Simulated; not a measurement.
A scan (energy against volume; even scaling of the relaxed cell, symmetry kept) gave these values. All values below come from PBEsol (plane waves to 420 eV, PAW, scalar-relativistic).

The bulk modulus at fixed cell shape B₀ (third-order Birch-Murnaghan fit) comes out as 49.1 GPa, the pressure derivative B₀′ (fit) comes out as 5.2 and the equilibrium volume of the fit comes out as 26.18 Å³/atom.

Q: Of these crystals, all scanned alike, which one is it?
A. Rh₂O₃ (corundum)
B. MgO (space group P3m1)
C. Zn₂SnO₄ (space group Imma)
D. CuI (wurtzite)

A: D, CuI (wurtzite). The others have, for the bulk modulus at fixed cell shape: Zn2SnO4 157 GPa, Rh2O3 257 GPa, MgO 120 GPa

All were relaxed with their symmetry unable to fall. CuI is run without spin polarisation. Rh2O3 is run without spin polarisation and with no Hubbard U. Spin-orbit coupling is left out. The relaxation of MgO began in Cm and ended in this group. This is one of several known forms of CuI; the measured ambient cells at hand have space group No. 156 or 216. This structure of MgO comes from the Materials Project and wasn't matched to a measured cell, so whether it has been observed is unchecked; the measured ambient cells at hand have space group No. 225. This structure of Zn2SnO4 comes from the Materials Project and wasn't matched to a measured cell, so whether it has been observed is unchecked. With the shape held, the modulus is that of even scaling; a crystal free to change shape is softer.

(Under strain, the slope of the energy per volume gives the stress and its curvature an elastic modulus.)
